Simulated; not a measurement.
Is this Fe₅Pt stable against decomposition?

These are results of DFT PBE, scalar-relativistic, plane waves, PAW, not measurements. Settings: cutoff 420 eV, Γ-centred meshes spaced at most about 0.3 Å⁻¹, and about 0.25 Å⁻¹ or finer for metals (2π included), Gaussian smearing. Spin is collinear.

Energies over the elements count from the elements' standard structures at the same level, with no fitted energy shifts.

These are static total energies at zero pressure. These runs have no spin–orbit coupling, which can matter for Pt. The magnetic state reached may not be the lowest.

The competitors are the elements and 4 reference phases of this chemical system (from databases or known types: Fe2Pt, Fe3Pt, FePt, FePt3), relaxed at the same level; other known phases may be missing.

The candidate was reached from: Fe and Pt ordered on fcc sites.

```
CELL_PARAMETERS angstrom
2.89134 0.00000 0.00000
0.00000 2.89134 0.00000
0.00000 0.00000 8.98397
ATOMIC_POSITIONS crystal
Fe 0.50000 0.50000 0.18796
Fe 0.00000 0.00000 0.34178
Fe 0.50000 0.50000 0.50000
Fe 0.00000 0.00000 0.65822
Fe 0.50000 0.50000 0.81204
Pt 0.00000 0.00000 0.00000
```

Problem. Where does it stand against these competitors?

Solution. Not stable. Its formation energy is -0.045 eV/atom. The lowest competing mixture at this composition is this:

| phase | space group | source | share of atoms | ΔE_f (eV/atom) |
| --- | --- | --- | --- | --- |
| Fe | - | element | 0.6667 | -0.0018 |
| FePt | P4/mmm (No. 123) | COD | 0.3333 | -0.229 |

The lowest database cell of Fe (-0.0018) lies slightly below the reference, hence the non-zero entry.

The mixture lies at -0.078 eV/atom, and the candidate lies 33 meV/atom above it. The candidate matches no cell in the subsets of the Crystallography Open Database and the Materials Project at hand. Such a margin is small enough for a metastable phase. Checks: no imaginary mode at Γ (other wave vectors untested). It carries parallel moments up to 2.6 μB.
